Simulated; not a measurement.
Given:

BP:
```
CELL_PARAMETERS angstrom
      3.04064     0.00000     0.00000
     -1.52032     2.63327     0.00000
      0.00000     0.00000     5.04818
ATOMIC_POSITIONS crystal
  B  0.00000 0.00000 0.00000
  B  0.00000 0.00000 0.50000
  P  0.33333 0.66667 0.25000
  P  0.66667 0.33333 0.75000
```

This is the PBEsol-relaxed structure.

All from DFT-PBEsol with PAW potentials, unless another level is named. Give the electronic character.

metallic (no gap).

Next, the density of states at the Fermi level?

0.26 states/eV per atom (mean over ±0.08 eV).

And the formation energy from the elements (no fitted shifts)?

0.67 eV/atom.

Space group P6_3/mmc (NiAs type). The cell is a constructed one: a structure type filled with these elements; neither database checked (COD, Materials Project) lists it. It is not the phase usual at ambient conditions (space group No. 216). The cell was relaxed with PBEsol under the symmetry of its start. At this level the phase is dynamically unstable (imaginary phonons). The references are the lowest solids computed at this level, not always the standard phases.

Potentials: the earlier of the program's two PAW sets. The files were generated under PBE; for other functionals the program regenerates the frozen cores, and for LDA and PBEsol the local potential too.
